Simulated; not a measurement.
TiSe2:
```cif
data_Se2Ti
_chemical_formula_sum 'Ti1 Se2'
_space_group_name_H-M_alt 'P-3m1'
_space_group_IT_number 164
_space_group_name_Hall '-P 3 2"'
_cell_length_a 3.54666
_cell_length_b 3.54666
_cell_length_c 6.14977
_cell_angle_alpha 90.000
_cell_angle_beta 90.000
_cell_angle_gamma 120.000
loop_
_atom_site_label
_atom_site_type_symbol
_atom_site_symmetry_multiplicity
_atom_site_Wyckoff_symbol
_atom_site_fract_x
_atom_site_fract_y
_atom_site_fract_z
_atom_site_occupancy
Ti1 Ti 1 a 0.00000 0.00000 0.00000 1
Se1 Se 2 d 0.33333 0.66667 0.24708 1
```

Relaxed at zero pressure with r²SCAN+D4 (plane waves, PAW).

**Question.** The volume is lowered by 9 % and shape and atoms relax at that volume. What pressure results, and how do the axes share the change?

**Answer.** 3.9 GPa; a -1.7 %, b -1.7 %, c -5.9 %; the energy rises by 21 meV/atom.

**Question.** Give the new structure.

**Answer.** 
Space group P-3m1 (No. 164); a = 3.488 Å, b = 3.488 Å, c = 5.786 Å, α = 90.00°, β = 90.00°, γ = 120.00°

| atom | site | symmetry | x | y | z |
|---|---|---|---|---|---|
| Ti | 1a | -3m. | 0.0000 | 0.0000 | 0.0000 |
| Se | 2d | 3m. | 0.3333 | 0.6667 | 0.2632 |

The phase is kept; no other phase was compared at this pressure.

The cell was relaxed with r²SCAN+D4 under the symmetry of its start; of distortions, only those at the zone centre were tested. No spin polarisation was allowed.

Potentials: the later of the program's two PAW sets.
